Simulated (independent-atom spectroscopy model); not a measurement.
**TiSnSb: X-ray fluorescence**

Material: TiSnSb, density 7.402 g/cm³ (from a cell in the Crystallography Open Database). Simulated primary fluorescence of a thick homogeneous sample (Sherman equation, xraylib cascade cross sections); no secondary enhancement or detector response. Only a fixed set of main lines is modelled (Kα, Kβ; from Sc Lℓ, Lη, Lα, Lβ1-4,6,15, Lγ1-3; from Gd Mα and Mβ, which are rough), and Siegbahn partners within 80 eV are merged at their weighted mean. Lines under 1 keV or 0.3 % are left out.

Input settings:

```yaml
task: "xrf"
elements: ["Ti", "Sn", "Sb"]
counts: [1, 1, 1]
density: 7.402   # g/cm^3
photon_energy: 40.0   # keV
incidence_angle: 30   # deg
take_off_angle: 60   # deg
```

Conditions: 40 keV photons, incidence 30°, take-off 60° from the surface.

| energy (keV) | assignment | relative intensity | depth (μm) |
| --- | --- | --- | --- |
| 3.443 | Sn Lα1,2 | 0.73 | 2.7 |
| 3.604 | Sb Lα1,2 | 1.0 | 3.0 |
| 3.663 | Sn Lβ1 | 0.43 | 3.1 |
| 3.844 | Sb Lβ1 | 0.61 | 3.4 |
| 25.044 | Sn Kα2 | 48.0 | 29 |
| 25.271 | Sn Kα1 | 90.4 | 29 |
| 26.111 | Sb Kα2 | 53.3 | 30 |
| 26.359 | Sb Kα1 | 100.0 | 30 |
| 28.471 | Sn Kβ1,3 | 27.5 | 31 |
| 29.111 | Sn Kβ2 | 5.2 | 32 |
| 29.710 | Sb Kβ1,3 | 21.9 | 23 |
| 30.393 | Sb Kβ2 | 4.3 | 24 |

The depth is the 1/e sampling depth of each line in this geometry.

Question: How do the shares of the listed intensity compare with the atomic fractions?

Answer: Sb: 51.3 % of the intensity, 33.3 % of the atoms; Sn: 48.7 % of the intensity, 33.3 % of the atoms. Excitation, fluorescence yield and absorption in the matrix differ from line to line. No peak is listed for Ti (not excited, outside the range or under the cut).
